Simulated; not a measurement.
**Calculated with an electronic-structure code: CeCuNi, settings compared**

Launch command:

```bash
dft run input.yaml --threads 1 --pin off --max-ram 2560MiB --backend cpu --events-out ev --progress --plain --runs-dir out
```

Input:

```yaml
crystal:
  lattice:
    - [2.11157737, 3.65735609, 0.0]
    - [-2.11157737, 3.65735609, 0.0]
    - [0.0, 0.0, 7.24746224]
  atoms:
    - { symbol: Ni, position: [0.3333, 0.3334, 0.25] }
    - { symbol: Ni, position: [0.6666, 0.6667, 0.75] }
    - { symbol: Ce, position: [0.0, 0.0, 0.0] }
    - { symbol: Ce, position: [0.0, 0.0, 0.5] }
    - { symbol: Cu, position: [0.3333, 0.3334, 0.75] }
    - { symbol: Cu, position: [0.6666, 0.6667, 0.25] }
  symmetry: { tolerance: 0.0003 }
kpoints:
  mp_grid: { grid: [5, 5, 3], shift: [0, 0, 0] }
magnetization:
  spin_polarized: false
scf:
  occupations: { method: fermi_dirac }
hamiltonian:
  pseudopotentials: { kind: paw }
  xc: r2scan
basis:
  ecutwfc: 500
output:
  forces: true
  stress: true
  eigenvalues: true
  write_density: true
  write_potential: true
  elf: true
  volumetric_format: npy
relax:
  max_steps: 40
  cell: {}
```

Origin of the cell: a known structure type with other elements, at an estimated volume, so it need not be a known compound.

The smearing width isn't typed, so it takes its default of 0.1 eV.

Output of this run (shortened):

```
SCF iter   1: F=—  HF=-38149.187082 eV  Δρ=4.19e-1  dr2=1.56e2  dr2_τ=7.20e-1  defer=3
SCF iter   2: F=—  HF=-38166.873112 eV  Δρ=5.28e-1  dr2=2.10e2  dr2_τ=1.51e0  defer=31
SCF iter   3: F=—  HF=-38141.661221 eV  Δρ=1.99e-1  dr2=2.96e1  dr2_τ=4.50e-1
SCF iter   4: F=—  HF=-38135.953549 eV  Δρ=9.06e-2  dr2=6.32e0  dr2_τ=2.20e-1
SCF iter   5: F=—  HF=-38133.514224 eV  Δρ=4.29e-2  dr2=1.93e0  dr2_τ=1.16e-1
[… 12 lines left out …]
SCF iter  18: F=—  HF=-38133.531186 eV  Δρ=1.76e-4  dr2=2.64e-5  dr2_τ=1.45e-7  recentre
SCF iter  19: F=—  HF=-38133.531185 eV  Δρ=2.14e-5  dr2=5.05e-7  dr2_τ=5.00e-9
SCF iter  20: F=—  HF=-38133.531185 eV  Δρ=1.14e-5  dr2=1.24e-7  dr2_τ=9.45e-10
SCF iter  21: F=—  HF=-38133.531185 eV  Δρ=1.12e-5  dr2=1.13e-7  dr2_τ=7.98e-10
SCF iter  22: F=-38133.531185 eV  HF=-38133.531185 eV  Δρ=2.89e-6  dr2=6.27e-9  dr2_τ=6.36e-11
relax step   1: F+E_penalty+E_count = -38133.531185 eV  Δ(F+E_penalty+E_count) = +0.000e0 eV  max|allowed force component| = 3.585e-17 eV/Å  Δτ_max = 0.0000 Å  P = -3.448 GPa  Ω = 111.941 Å³ […]
relax step   2: F+E_penalty+E_count = -38133.584592 eV  Δ(F+E_penalty+E_count) = -5.341e-2 eV  max|allowed force component| = 7.286e-17 eV/Å  Δτ_max = 0.0000 Å  P = +1.983 GPa  Ω = 104.545 Å³ […]
relax step   3: F+E_penalty+E_count = -38133.594907 eV  Δ(F+E_penalty+E_count) = -1.031e-2 eV  max|allowed force component| = 2.241e-17 eV/Å  Δτ_max = 0.0000 Å  P = +0.025 GPa  Ω = 106.817 Å³ […]
relax step   4: F+E_penalty+E_count = -38133.595444 eV  Δ(F+E_penalty+E_count) = -5.366e-4 eV  max|allowed force component| = 3.720e-17 eV/Å  Δτ_max = 0.0000 Å  P = +0.074 GPa  Ω = 106.666 Å³ […]
relax step   5: F+E_penalty+E_count = -38133.595823 eV  Δ(F+E_penalty+E_count) = -3.798e-4 eV  max|allowed force component| = 1.735e-17 eV/Å  Δτ_max = 0.0000 Å  P = +0.021 GPa  Ω = 106.558 Å³ […]
relax step   6: F+E_penalty+E_count = -38133.593551 eV  Δ(F+E_penalty+E_count) = +2.272e-3 eV  max|allowed force component| = 7.710e-18 eV/Å  Δτ_max = 0.0000 Å  P = -0.002 GPa  Ω = 106.558 Å³  stress off target by 2.15e-2 GPa […]
SCF 7 converged in 13 iterations: F = -38133.593551 eV  dr2 = 2.91e-11
basis re-selected at this cell: Δ(F+E_penalty+E_count) = +2.272e-3 eV, ΔP = -0.023 GPa vs the last step (what re-selecting the basis moved, of the pressure what is left beyond the Pulay corre […]
SCF converged after 13 iterations
Free energy (F): -38133.593551 eV
Harris-Foulkes:  -38133.593551 eV  (|F-HF|=3.64e-11)
Internal energy: -38133.285755 eV  (E = F + TS)
E sigma→0 (E₀):  -38133.439653 eV
Entropy (-TS):   -0.307796 eV (-51.299 meV/atom)
Fermi energy:    15.342527 eV
--- Per-component energies (eV) ---
  E_band       = -1532.315415
  E_kinetic    = 1923.074264
  E_local      = -19434.286868  (includes V_loc(G=0)·N_el)
  E_nonlocal   = 1964.440381
  E_hartree    = 8500.063428
  E_xc         = -768.437229
  E_vxc        = -1046.940328  (∫ρ·V_xc dr)
  E_paw        = -17630.265403  (= ΣΔE_a)
  E_vpaw       = -2005.202952  (= ΣTr[D̂ρ^β])
  E_aug_tail   = 0.000780  (compensation charges beyond the density's cutoff)
  E_vtau       = 66.473344  (kinetic-family band-sum trace: ∫τ·v_τ [+ j·A + Jᵃ·Aᵃ] dr)
  E_ewald      = -12686.837507
  E_core_change = -1.037600  (= ΣΔE_core)
  E_smearing   = -0.307796  (= −TS)
  Σ components = -38133.593551   (vs F -38133.593551, Δ=0.00e0)
--- Forces (eV/Å), atoms counted from 1 ---
  atom   1  Ni     0.000000     0.000000     0.000000
  atom   2  Ni     0.000000     0.000000     0.000000
  atom   3  Ce    -0.000000    -0.000000    -0.000000
  atom   4  Ce     0.000000    -0.000000     0.000000
  atom   5  Cu     0.000000     0.000000     0.000000
  atom   6  Cu    -0.000000    -0.000000     0.000000
  max |Σ_I F_I| component: 9.25e-18 eV/Å
--- Stress (GPa, compression-positive) ---
        0.007074       0.000000      -0.000000
       -0.000000       0.007074       0.000000
       -0.000000       0.000000      -0.021460
  P = ⅓ Tr σ = -0.0024 GPa (-0.024 kbar)
--- Relaxed structure (5 steps of the walk, 5 accepted, 1 SCFs on fresh bases) ---
  F+E_penalty+E_count = -38133.593551 eV   max|allowed force component| = 7.710e-18 eV/Å   (the final SCF, on the basis selected at the relaxed cell)
  cell:  # Å, volume = 106.5578 Å³
    - [2.106336, 3.648281, 0.0]
    - [-2.106336, 3.648281, 0.0]
    - [0.0, 0.0, 6.933289]
  atoms:
    - { symbol: Ni, position: [0.333333, 0.333333, 0.25] }
    - { symbol: Ni, position: [0.666667, 0.666667, 0.75] }
    - { symbol: Ce, position: [-3.392e-17, -2.261e-17, 0.0] }
    - { symbol: Ce, position: [-3.392e-17, -2.261e-17, 0.5] }
    - { symbol: Cu, position: [0.333333, 0.333333, 0.75] }
    - { symbol: Cu, position: [0.666667, 0.666667, 0.25] }
```

The same input was run again with these changes:

1. `hamiltonian.hubbard` default → { sites: [{ species: Ce, l: f, u_eff: 2.0 }], double_counting: fll }
2. `hamiltonian.pseudopotentials` { kind: paw } → { kind: paw, source: jth }
3. `scf.initial_density.chi_scale` default → 0.3; `scf.convergence.dr2_threshold` default → 0.0001; `kpoints.mp_grid.grid` [5, 5, 3] → [6, 6, 4]
4. `scf.occupations.method` fermi_dirac → gaussian; `scf.occupations.width` default → 0.2; `hamiltonian.xc` r2scan → rpbe

| run | end | SCF iterations | volume (Å³/atom) | max force component (eV/Å) | moment (μB) | ΔE(σ→0) (meV/atom) |
| --- | --- | --- | --- | --- | --- | --- |
| base | converged | 81 | 17.76 | 0.000 | – | 0 |
| 1 | converged | 91 | 17.75 | 0.000 | – | – |
| 2 | relaxation steps ran out | 391 | – | – | – | – |
| 3 | converged | 55 | 17.79 | 0.000 | – | 2.18 |
| 4 | converged | 37 | 18.90 | 0.000 | – | – |

Energies are compared only where functional, datasets, charge and starting cell are the same.


Caveats of the base run: f shells without a U or exact exchange are poorly placed; no spin polarisation, so a magnetic state may lie lower; no spin-orbit coupling, though heavy elements are present; the k mesh is coarse if the cell is a metal; the relaxation held the start's symmetry, so the end may be a saddle point.

Run 3: the SCF threshold is loose for forces; the printed levels are not confirmed.
Run 4: forces of this functional can be a tenth off on datasets made under PBE; wide smearing.

The base run took 47 s on 1 thread of AMD EPYC 9R45 96-Core Processor (Zen 5) (shared host), peak memory 0.83 GiB, from the program's own first density.
